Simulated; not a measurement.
Input file for the program:

Input:
```yaml
crystal:
  lattice:
    - [-2.6271496017, 2.6271496017, 5.265093433]
    - [2.6271496017, -2.6271496017, 5.265093433]
    - [2.6271496017, 2.6271496017, -5.265093433]
  atoms:
    - { symbol: Zn, position: [0.0, 0.0, 0.0] }
    - { symbol: Cu, position: [0.25, 0.75, 0.5] }
    - { symbol: Cu, position: [0.75, 0.25, 0.5] }
    - { symbol: Ge, position: [0.5, 0.5, 0.0] }
    - { symbol: S, position: [0.8728294259, 0.8728294259, 0.4880919935] }
    - { symbol: S, position: [0.1271705741, 0.6152625677, 0.0] }
    - { symbol: S, position: [0.3847374323, 0.3847374323, 0.5119080065] }
    - { symbol: S, position: [0.6152625677, 0.1271705741, 0.0] }
kpoints:
  mp_grid: { grid: [8, 8, 8] }
basis: { xc_grid: 2 }
hamiltonian:
  xc: pbesol
  pseudopotentials: { kind: paw }
scf:
  occupations: { method: gaussian, width: 0.01 }
relax:
  f_tol: 0.002
  max_steps: 60
  cell: { stress_tol: 0.015 }
output: { eigenvalues: true }
```

Output (shortened):

```
Pseudopotential: Zn, paw, valence charge 12
Pseudopotential: Cu, paw, valence charge 19
Pseudopotential: Ge, paw, valence charge 14
Pseudopotential: S, paw, valence charge 6
Functional definition: PBEsol
Crystal: 8 atoms, lattice volume = 145.357 Å³
Basis set: ecut = 420 eV, 2865 PW (Γ), exchange–correlation on 90×90×90 points (8 copies of the dense FFT grid, shifted against one another)
Bands: 53, of which v1, the nominal top of the filled ones, is band 44 counted from 1 (43 counted from 0)
Symmetry: 8 space group operations
Space group: I-42m (ITA 121), of the structure as read, at distance tolerance 5.3e-5 Å
k-points: 59 of 512 (time reversal used)
SCF iter   1: F=—  HF=-24255.395518 eV  |F-HF|=—  |Δ(HF+E_count)|=         —  Δρ=9.01e-3  dr2=8.38e-2  ethr=1.77e-3  ⟨swp⟩=6.4  Hψ=12068  notcnv=0
preconditioner: auto → Resta (q_TF=auto, 2.509 Å⁻¹)
SCF iter   2: F=—  HF=-24255.392243 eV  |F-HF|=—  |Δ(HF+E_count)|=   3.28e-3  Δρ=8.11e-3  dr2=7.00e-2  ethr=9.52e-5  ⟨swp⟩=2.1  Hψ=6525  notcnv=0  defer=206
SCF iter   3: F=—  HF=-24255.377660 eV  |F-HF|=—  |Δ(HF+E_count)|=   1.46e-2  Δρ=2.50e-3  dr2=8.44e-3  ethr=7.95e-5  ⟨swp⟩=2.0  Hψ=4193  notcnv=0  defer=206
SCF iter   4: F=—  HF=-24255.375882 eV  |F-HF|=—  |Δ(HF+E_count)|=   1.78e-3  Δρ=6.08e-4  dr2=5.46e-4  ethr=9.59e-6  ⟨swp⟩=2.0  Hψ=4752  notcnv=0  defer=206
SCF iter   5: F=—  HF=-24255.375800 eV  |F-HF|=—  |Δ(HF+E_count)|=   8.19e-5  Δρ=2.71e-4  dr2=1.17e-4  ethr=6.21e-7  ⟨swp⟩=2.1  Hψ=4147  notcnv=0  defer=206
SCF iter   6: F=—  HF=-24255.375831 eV  |F-HF|=—  |Δ(HF+E_count)|=   3.09e-5  Δρ=1.07e-4  dr2=1.45e-5  ethr=1.33e-7  ⟨swp⟩=2.5  Hψ=5171  notcnv=0  defer=205
SCF iter   7: F=—  HF=-24255.375874 eV  |F-HF|=—  |Δ(HF+E_count)|=   4.30e-5  Δρ=5.09e-5  dr2=2.28e-6  ethr=1.64e-8  ⟨swp⟩=2.0  Hψ=4835  notcnv=0  defer=205
SCF iter   8: F=—  HF=-24255.375875 eV  |F-HF|=—  |Δ(HF+E_count)|=   9.51e-7  Δρ=1.39e-5  dr2=2.72e-7  ethr=2.59e-9  ⟨swp⟩=2.0  Hψ=5078  notcnv=0  defer=205
SCF iter  10: F=-24255.375875 eV  HF=-24255.375875 eV  |F-HF|=1.15e-9  |Δ(HF+E_count)|=   2.46e-8  Δρ=2.08e-6  dr2=4.06e-9  ethr=1.14e-10  ⟨swp⟩=4.6  Hψ=10448  notcnv=0
SCF 1 converged in 10 iterations: F = -24255.375875 eV  dr2 = 4.06e-9
relax step   1: F+E_penalty+E_count = -24255.37587517 eV  Δ(F+E_penalty+E_count) = +0.000e0 eV  max|allowed force component| = 3.955e-4 eV/Å  Δτ_max = 0.0000 Å  P = +0.025 GPa  Ω = 145.357 Å³  (10 SCF iters, dr2 threshold 1.00e-7 eV, accepted)
Crystal: 8 atoms, lattice volume = 145.381 Å³
iter 1 solved again at ethr=1.27e-9 eV; its pass at ethr=3.10e-3 eV (dr2=1.12e-6 eV) is discarded
SCF iter   1: F=—  HF=-24255.375867 eV  |F-HF|=—  |Δ(HF+E_count)|=         —  Δρ=3.17e-5  dr2=1.10e-6  ethr=1.27e-9  ⟨swp⟩=3.0  Hψ=12279  notcnv=0
preconditioner: auto → Resta (q_TF=auto, 2.509 Å⁻¹)
SCF iter   2: F=—  HF=-24255.375874 eV  |F-HF|=—  |Δ(HF+E_count)|=   7.20e-6  Δρ=2.95e-5  dr2=7.52e-7  ethr=1.25e-9  ⟨swp⟩=2.0  Hψ=5605  notcnv=0
SCF iter   3: F=—  HF=-24255.375874 eV  |F-HF|=—  |Δ(HF+E_count)|=   1.67e-7  Δρ=9.98e-6  dr2=1.19e-7  ethr=8.55e-10  ⟨swp⟩=2.0  Hψ=4071  notcnv=0
SCF iter   4: F=—  HF=-24255.375874 eV  |F-HF|=—  |Δ(HF+E_count)|=   6.58e-9  Δρ=3.09e-6  dr2=1.18e-8  ethr=1.35e-10  ⟨swp⟩=2.0  Hψ=3893  notcnv=0
SCF iter   5: F=—  HF=-24255.375874 eV  |F-HF|=—  |Δ(HF+E_count)|=   3.92e-9  Δρ=2.33e-6  dr2=5.39e-9  ethr=3.19e-12  ⟨swp⟩=4.8  Hψ=10483  notcnv=0
SCF iter   6: F=-24255.375874 eV  HF=-24255.375874 eV  |F-HF|=9.09e-11  |Δ(HF+E_count)|=   2.40e-9  Δρ=3.63e-7  dr2=1.98e-10  ethr=3.19e-12  ⟨swp⟩=4.0  Hψ=10110  notcnv=0
SCF 2 converged in 6 iterations: F = -24255.375874 eV  dr2 = 1.98e-10
relax step   2: F+E_penalty+E_count = -24255.37587424 eV  Δ(F+E_penalty+E_count) = +9.316e-7 eV  max|allowed force component| = 5.375e-4 eV/Å  Δτ_max = 0.0000 Å  P = +0.011 GPa  Ω = 145.381 Å³  energy of the carried Pulay correction = -7.292e-6 eV  (6 SCF …
Crystal: 8 atoms, lattice volume = 145.381 Å³
iter 1 solved again at ethr=1.35e-7 eV; its pass at ethr=3.10e-3 eV (dr2=1.19e-4 eV) is discarded
SCF iter   1: F=—  HF=-24255.375849 eV  |F-HF|=—  |Δ(HF+E_count)|=         —  Δρ=7.34e-7  dr2=6.71e-10  ethr=1.35e-7  ⟨swp⟩=3.2  Hψ=20791  notcnv=0
preconditioner: auto → Resta (q_TF=auto, 2.509 Å⁻¹)
SCF iter   2: F=—  HF=-24255.375880 eV  |F-HF|=—  |Δ(HF+E_count)|=   3.02e-5  Δρ=4.38e-7  dr2=1.41e-10  ethr=1.00e-12  ⟨swp⟩=3.3  Hψ=8358  notcnv=0
SCF iter   3: F=—  HF=-24255.375880 eV  |F-HF|=—  |Δ(HF+E_count)|=  4.73e-11  Δρ=3.50e-7  dr2=1.03e-10  ethr=1.00e-12  ⟨swp⟩=2.0  Hψ=3422  notcnv=0
SCF iter   4: F=—  HF=-24255.375880 eV  |F-HF|=—  |Δ(HF+E_count)|=  2.91e-11  Δρ=1.73e-7  dr2=3.44e-11  ethr=1.00e-12  ⟨swp⟩=1.0  Hψ=3127  notcnv=0
SCF iter   5: F=—  HF=-24255.375880 eV  |F-HF|=—  |Δ(HF+E_count)|=    0.00e0  Δρ=2.03e-7  dr2=4.09e-11  ethr=1.00e-12  ⟨swp⟩=1.0  Hψ=3127  notcnv=0
SCF iter   6: F=-24255.375880 eV  HF=-24255.375880 eV  |F-HF|=7.28e-12  |Δ(HF+E_count)|=  3.64e-12  Δρ=6.09e-8  dr2=4.97e-12  ethr=1.00e-12  ⟨swp⟩=4.0  Hψ=13137  notcnv=0
SCF 3 converged in 6 iterations: F = -24255.375880 eV  dr2 = 4.97e-12
relax step   3: F+E_penalty+E_count = -24255.37587955 eV  Δ(F+E_penalty+E_count) = -5.313e-6 eV  max|allowed force component| = 5.352e-4 eV/Å  Δτ_max = 0.0000 Å  P = +0.011 GPa  Ω = 145.381 Å³  stress off target by 1.38e-2 GPa  SCF on the basis re-selected at …
basis re-selected at this cell: Δ(F+E_penalty+E_count) = -5.313e-6 eV, ΔP = +0.000 GPa vs the last step
the relaxation is at rest under the 8 symmetry operations that the run kept from its start: a minimum is not shown …
SCF converged after 6 iterations
Free energy (F): -24255.375880 eV
Harris-Foulkes:  -24255.375880 eV  (|F-HF|=7.28e-12)
Internal energy: -24255.375880 eV  (E = F + TS)
E sigma→0 (E₀):  -24255.375880 eV
Fermi energy:    8.718652 eV
--- Per-component energies (eV) ---
  E_band       = -1121.102483
  E_kinetic    = 1272.976570
  E_local      = -16122.781799  (includes V_loc(G=0)·N_el)
  E_nonlocal   = 1945.542614
  E_hartree    = 7063.208704
  E_xc         = -772.660852
  E_vxc        = -697.029073  (∫ρ·V_xc dr)
  E_paw        = -9369.579614  (= ΣΔE_a)
  E_vpaw       = -1646.228334  (= ΣTr[D̂ρ^β])
  E_aug_tail   = 0.000316  (compensation charges beyond the density's cutoff)
  E_ewald      = -8274.457312
  E_core_change = 2.375493  (= ΣΔE_core)
  E_smearing   =  0.000000  (= −TS)
  E_closure    =  0.000000  (closes the sum)
  Σ components = -24255.375880   (vs F -24255.375880, Δ=0.00e0)
  [band-id]    e_kinetic+e_local+e_nonlocal+2·e_hartree+e_vxc+e_vpaw+e_augmentation_tail = -1121.102296   (vs E_band -1121.102483, Δ=1.87e-4)
--- Forces (eV/Å), atoms counted from 1 ---
  atom   1  Zn     0.00000000     0.00000000     0.00000000
  atom   2  Cu     0.00000000     0.00000000     0.00000000
  atom   3  Cu     0.00000000     0.00000000     0.00000000
  atom   4  Ge     0.00000000     0.00000000     0.00000000
  atom   5  S     -0.00051313    -0.00051313     0.00053518
  atom   6  S     -0.00051313     0.00051313    -0.00053518
  atom   7  S      0.00051313     0.00051313     0.00053518
  atom   8  S      0.00051313    -0.00051313    -0.00053518
  max |Σ_I F_I| component: 2.86e-17 eV/Å
--- Stress (GPa, compression-positive) ---
        0.013832       0.000000       0.000000
        0.000000       0.013832       0.000000
        0.000000       0.000000       0.005159
  P = ⅓ Tr σ = 0.0109 GPa (0.109 kbar)
--- Band table (eV; the first three rows and the last of 59) ---
  k-point 0: bands = ["-103.2093", "-103.2093", "-60.7781", "-60.7781", "-60.7777", "-60.7777", "-60.7091", "-60.7091", "-17.1702", "-17.1702", "-17.1583", "-17.1303", "-17.1186", "-6.7335", "-4.8280", "-4.7840", "-4.7840", "-0.7371", "1.1540", "1.2047", …
  k-point 1: bands = ["-103.2093", "-103.2093", "-60.7781", "-60.7781", "-60.7778", "-60.7777", "-60.7091", "-60.7091", "-17.1702", "-17.1702", "-17.1584", "-17.1303", "-17.1185", "-6.6445", "-4.8895", "-4.8368", "-4.8232", "-0.6626", "1.1250", "1.1969", …
  k-point 2: bands = ["-103.2093", "-103.2093", "-60.7781", "-60.7779", "-60.7779", "-60.7777", "-60.7091", "-60.7091", "-17.1703", "-17.1702", "-17.1584", "-17.1303", "-17.1184", "-6.4041", "-5.1003", "-4.9587", "-4.8499", "-0.5407", "1.1018", "1.1838", …
  k-point 58: bands = ["-103.2093", "-103.2093", "-60.7781", "-60.7781", "-60.7777", "-60.7777", "-60.7091", "-60.7091", "-17.1701", "-17.1701", "-17.1584", "-17.1303", "-17.1186", "-6.2724", "-5.5800", "-4.8002", "-4.8002", "-0.5042", "1.0710", "1.1813", …
--- Relaxed structure (2 steps of the walk, 2 accepted, 1 SCFs on fresh bases) ---
  F+E_penalty+E_count = -24255.37587955 eV   max|allowed force component| = 5.352e-4 eV/Å   (the final SCF, on the basis selected at the relaxed cell)
  cell:  # Å, volume = 145.3812 Å³
    - [-2.627599221493165, 2.627599221493165, 5.264170660910556]
    - [2.627599221493165, -2.627599221493165, 5.264170660910556]
    - [2.627599221493165, 2.627599221493165, -5.264170660910556]
  atoms:
    - { symbol: Zn, position: [0.0, 0.0, 0.0] }
    - { symbol: Cu, position: [0.24999999999999994, 0.7500000000000001, 0.5000000000000001] }
    - { symbol: Cu, position: [0.7500000000000001, 0.24999999999999994, 0.5000000000000001] }
    - { symbol: Ge, position: [0.5, 0.5, 0.0] }
    - { symbol: S, position: [0.8728289045068925, 0.8728289045068925, 0.4880835665578053] }
    - { symbol: S, position: [0.12717109549310754, 0.6152546620509128, 0.0] }
    - { symbol: S, position: [0.3847453379490872, 0.3847453379490872, 0.5119164334421947] }
    - { symbol: S, position: [0.6152546620509128, 0.12717109549310754, 0.0] }
```

Cost: around 2.5 core-minutes (rough) on shared cores.

The workflow started from a Materials Project entry (that database holds measured and hypothetical structures alike); the Crystallography Open Database copy checked does not list it. Its standing as an ambient phase is unchecked. The PBEsol relaxation kept the symmetry of its start; whether a distortion lowers the energy is not shown. No spin polarisation was allowed. Scalar-relativistic: spin–orbit coupling is off unless named, which matters more the heavier the elements.

Potentials: the later of the program's two PAW sets.

The program is a plane-wave DFT code.
